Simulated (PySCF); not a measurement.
A molecule has these computed properties:

| Item | Value |
|---|---|
| orbital gap (PBE/def2-TZVPD, PySCF; gas phase, geometry PBE0-D3(BJ)/def2-TZVPD) | 0.60 eV |
| mean static polarisability (CAM-B3LYP/def2-TZVPD, PySCF; gas phase, geometry PBE0-D3(BJ)/def2-TZVPD) | 37.9 bohr³ |
| highest occupied level (PBE/def2-TZVPD, PySCF; gas phase, geometry PBE0-D3(BJ)/def2-TZVPD) | -5.76 eV |
| orbital gap (CAM-B3LYP/def2-TZVPD, PySCF; gas phase, geometry PBE0-D3(BJ)/def2-TZVPD) | 5.23 eV |
| mean static polarisability (PBE0/def2-TZVPD, PySCF; gas phase, geometry PBE0-D3(BJ)/def2-TZVPD) | 38.2 bohr³ |
| dipole moment (PBE/def2-TZVPD, PySCF; gas phase, geometry PBE0-D3(BJ)/def2-TZVPD) | 5.39 D |
| orbital gap (B3LYP/def2-TZVPD, PySCF; gas phase, geometry PBE0-D3(BJ)/def2-TZVPD) | 2.41 eV |
| highest occupied level (B3LYP/def2-TZVPD, PySCF; gas phase, geometry PBE0-D3(BJ)/def2-TZVPD) | -6.99 eV |
| orbital gap (PBE0/def2-TZVPD, PySCF; gas phase, geometry PBE0-D3(BJ)/def2-TZVPD) | 2.87 eV |

Problem. Which substance is it?
A. CHO2+ (SMILES O=C=[OH+])
B. H2OZn (SMILES [OH][ZnH])
C. OZn (SMILES [O]=[Zn])
D. Br2Zn (SMILES [Br][Zn][Br])

Solution. C, OZn (SMILES [O]=[Zn]). The others differ: H2OZn (SMILES [OH][ZnH]) has orbital gap 5.38 eV (PBE/def2-TZVPD, PySCF; gas phase, geometry PBE0-D3(BJ)/def2-TZVP) and orbital gap 9.84 eV (CAM-B3LYP/def2-TZVPD, PySCF; gas phase, geometry PBE0-D3(BJ)/def2-TZVP); CHO2+ (SMILES O=C=[OH+]) has orbital gap 8.16 eV (PBE/def2-TZVPD, PySCF; gas phase, geometry PBE0-D3(BJ)/def2-TZVP) and orbital gap 10.43 eV (B3LYP/def2-TZVPD, PySCF; gas phase, geometry B3LYP-D3(BJ)/def2-TZVP); Br2Zn (SMILES [Br][Zn][Br]) has orbital gap 6.73 eV (PBE0/def2-TZVPD, PySCF; gas phase, geometry TPSSh-D3(BJ)/def2-SVP) and mean static polarisability 68.2 bohr³ (PBE0/def2-TZVPD, PySCF; gas phase, geometry TPSSh-D3(BJ)/def2-SVP).
